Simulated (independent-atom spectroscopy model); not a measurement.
## X-ray reflectivity of MgO / InP

Model calculation of the specular X-ray reflectivity by Parratt recursion with Névot-Croce roughness and Henke factors; no beam divergence or background; θ is the grazing angle of incidence, not 2θ. Photon energy 8047.8 eV; layers from the top.

```
layer  density (g/cm³)  thickness (nm)  roughness of its top (nm)
  MgO             3.14            36.9                       0.57
  InP             4.81       substrate                       0.69
```

(θ (°), log₁₀ R): (0.080, 0.00), (0.110, 0.00), (0.140, -0.01), (0.170, -0.01), (0.200, -0.01), (0.230, -0.02), (0.260, -0.07), (0.290, -0.25), (0.320, -3.02), (0.350, -1.06), (0.380, -1.63), (0.410, -2.14), (0.440, -1.69), (0.470, -2.05), (0.500, -2.75), (0.530, -2.22), (0.560, -2.28), (0.590, -2.91), (0.620, -2.86), (0.650, -2.58), (0.680, -2.83), (0.710, -3.44), (0.740, -3.07), (0.770, -2.95), (0.800, -3.32), (0.830, -3.72), (0.860, -3.31), (0.890, -3.30), (0.920, -3.74), (0.950, -3.93), (0.980, -3.57), (1.010, -3.63), (1.040, -4.10), (1.070, -4.13), (1.100, -3.83), (1.130, -3.94), (1.160, -4.42), (1.190, -4.34), (1.220, -4.09), (1.250, -4.24)

The reflectivity stays below one half from 0.32° on. Away from its ends the grid shows 9 minima deeper than 0.02 in log₁₀ R, and log₁₀ R is -4.2 at 1.25°. Above the critical angle this step would barely resolve the fastest fringes.
